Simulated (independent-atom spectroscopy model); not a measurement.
k-ratios are calculated against notional pure-element standards by Monte Carlo with 8000 tracks; absorption is included, secondary fluorescence is not, and H to Be give no line.

Q: At 5 keV and take-off angle 40° a compound of density 4.068 g/cm³ gives the k-ratios Sr Lα 0.417, Al Kα 0.162, Ge Lα 0.373. It holds only these elements. What is its simplest formula?

A: The composition follows by iterating the matrix correction: SrAlGe, with mass fractions Sr 46.8 %, Al 14.4 %, Ge 38.8 %. The matrix corrections, mass fraction over k-ratio, are Sr 1.12, Al 0.89, Ge 1.04; the escaping fractions of the generated X-rays are Sr 0.92, Al 0.89, Ge 0.93.

Run: 0.24 s of CPU time on 1 thread of Intel(R) Xeon(R) Processor @ 2.60GHz (shared host), peak memory 0.87 GiB. The time includes the standards where they had not yet been cached.
